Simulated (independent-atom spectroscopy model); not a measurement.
Calculated: angle-resolved photoelectron peak ratio of a uniform film on a substrate, with effective attenuation lengths from TPP-2M inelastic mean free paths (nominal band gaps) corrected for elastic scattering by the single-scattering albedo, Dirac-Hartree-Slater cross sections, magic-angle geometry in the dipole approximation. Angles are from the surface normal. Film Bi₂Se₃ (6.6 g/cm³) on Si (2.33 g/cm³), photon energy 1486.7 eV, peaks Bi 4f7/2 (film) and Si 2s (substrate).

Attenuation lengths: 2.27 nm for the film peak in the film, 2.28 nm for the substrate peak in the film and 2.75 nm in the substrate.

Q: The model is R = R∞·[1 − exp(−d/(L_f cos θ))]/exp(−d/(L_s cos θ)), with L_f and L_s the lengths of the film and substrate peaks in the film, and R∞ = 2.883 the ratio of the two bulk signals. How thick is the film?

```
emission angle (°)  film/substrate ratio
                 0                  2.69
                10                  2.75
                20                  2.93
                30                  3.29
                40                  3.94
                45                  4.44
                50                  5.16
                55                  6.21
```

A: d = 1.5 nm. At normal emission 1 − exp(−d/L_f) = 0.484 and exp(−d/L_s) = 0.518, which gives R ≈ 2.69.
